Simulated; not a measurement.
Q: Each is relaxed and computed with an electronic-structure code at the PBE level (PAW). Which is the only metal?
A) HfSiO4, I4_1/amd (Hf on 4a, Si on 4b, O on 16h)
B) SiO2, P4_2/nmc (Si on 2a, O on 4d)
C) HfSi2, P6/mmm (Hf on 1a, Si on 2d)
D) SiC, P6_422 (Si on 3c, C on 3d)

A: C, HfSi2, P6/mmm (Hf on 1a, Si on 2d). HfSi2: metal; HfSiO4: gap 5.31 eV (indirect); SiC: gap 0.87 eV (indirect); SiO2: gap 5.04 eV (indirect). Constructed cells (a structure type filled with these elements, in neither database checked): HfSi2, P6/mmm (Hf on 1a, Si on 2d); SiO2, P4_2/nmc (Si on 2a, O on 4d). Typed or built starts, not in the databases checked: SiC, P6_422 (Si on 3c, C on 3d). Not the usual ambient phase: HfSi2, P6/mmm (Hf on 1a, Si on 2d), which is normally orthorhombic (Cmcm); SiC, P6_422 (Si on 3c, C on 3d); SiO2, P4_2/nmc (Si on 2a, O on 4d). All cells were relaxed under the symmetry of their starts (and spin orders); stability against distortions was not tested throughout. Rows with no word on spin ran without spin polarisation. Spin–orbit coupling is left out wherever it is not named.

Potentials: the later of the program's two PAW sets.
